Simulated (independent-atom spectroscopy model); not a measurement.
Computed as the mass-weighted sum of elemental attenuation coefficients from the Elam tables. Densities come from database cells, mostly DFT-relaxed, and some compounds are hypothetical. Photon energy 40 keV.

**Question.** Which material comes closest to a target of 0.038 for narrow-beam half-value layer (mm)?
A. ThTeAs (8.683 g/cm³)
B. ThFeNi₄ (10.181 g/cm³)
C. Th₄SiGe (10.301 g/cm³)
D. K₂ThF₆ (4.974 g/cm³)
E. ThP₄O₁₂ (3.884 g/cm³)
F. K₂ThMo₃O₁₂ (4.439 g/cm³)

**Answer.** C. The values are Th₄SiGe 0.0389; ThTeAs 0.0465; ThFeNi₄ 0.0634; K₂ThF₆ 0.132; K₂ThMo₃O₁₂ 0.150; ThP₄O₁₂ 0.218.
